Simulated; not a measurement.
### Question
Each is relaxed and computed with PBE in a plane-wave PAW code. Which is the only metal?
A) BP, zinc blende
B) BAs, Pm-3n (B on 6c, As on 6d)
C) HfS2, CdI2 type
D) HfB2, P6/mmm (Hf on 1a, B on 2d)

### Answer
D, HfB2, P6/mmm (Hf on 1a, B on 2d). HfB2: metal; BP: gap 1.25 eV (indirect); BAs: gap 0.57 eV (indirect); HfS2: gap 1.25 eV (indirect). Typed or built starts, not in the databases checked: BAs, Pm-3n (B on 6c, As on 6d). Not the usual ambient phase: BAs, Pm-3n (B on 6c, As on 6d). Relaxed far from the usual cell of the phase: HfS2, CdI2 type. Weakly bound layers, chains or molecules computed without a dispersion correction, so cells and soft constants are ill determined: HfS2, CdI2 type. All cells were relaxed under the symmetry of their starts (and spin orders); stability against distortions was not tested throughout. Rows with no word on spin ran without spin polarisation. Scalar-relativistic: spin–orbit coupling is off unless named, which matters more the heavier the elements.

Potentials: the later of the program's two PAW sets.
